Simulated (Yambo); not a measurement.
Yambo run on AlPO4 (space group C222_1, No. 20). The wavefunctions are LDA (Quantum ESPRESSO, PseudoDojo norm-conserving, 84 Ry, scalar-relativistic) ones on a 2×2×2 mesh (32 occupied bands); a = b = 4.997 Å, c = 6.947 Å, α = β = 90.00°, γ = 90.20°.

Yambo input:

```
rim_cut
gw0
dyson
el_el_corr
HF_and_locXC
cohsex
em1s
RandQpts= 1000000
RandGvec= 1 Ry
EXXRLvcs= 84 Ry
VXCRLvcs= 336 Ry
Chimod= "HARTREE"
% BndsRnXs
 1 | 252 |
%
NGsBlkXs= 7 Ry
% LongDrXs
 1.0 | 1.0 | 1.0 |
%
ExtendOut
% QPkrange
 1 | 1 | 32 | 33 |
%
```

k points by index: 1 = Γ.

Table of the .qp output:

```
#    K-point    Band    Eo [eV]    E [eV]    E-Eo [eV]    Vxc [eV]    Vnlxc [eV]    Sc|Eo [eV]    Re(Z)    Im(Z)
#
    1    32    0.000000    -3.616883    -3.616883    -19.81935    -25.72343    2.287201    1.000000    0.000000
    1    33    5.523214    6.353464    0.830250    -10.09082    -5.552881    -3.707686    1.000000    0.000000
```
(The two width columns are left out.) Convergence of these settings isn't established.

Geometry of the Materials Project entry, not relaxed at this level.
